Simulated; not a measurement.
W (bcc (W type), Im-3m) at seven volumes, LDA (plane waves, PAW), scaled uniformly. One row is withheld.

| V (Å³/atom) | P (GPa) |
|---|---|
| 14.035 | 38.17 |
| 14.497 | ? |
| 14.960 | 10.87 |
| 15.423 | 0.00 |
| 15.885 | -9.39 |
| 16.348 | -17.44 |
| 16.811 | -24.31 |

Q: Fit the shown pressures and predict the withheld one.

A: P = (3/2)B₀(x^(7/2) − x^(5/2))[1 + (3/4)(B′ − 4)(x − 1)] with x = (V₀/V)^(2/3). Least squares on the six rows gives V₀ = 15.422 Å³/atom, B₀ = 335 GPa, B′ = 4.00. At V = 14.497, x = 1.0421 and P = 23.45 GPa. The run itself gave 23.50 GPa.

Symmetry was held in the LDA relaxation. No spin polarisation was allowed. Scalar-relativistic: spin–orbit coupling is off unless named, which matters more the heavier the elements.

Potentials: the earlier of the program's two PAW sets. The files were generated under PBE; for other functionals the program regenerates the frozen cores, and for LDA and PBEsol the local potential too.
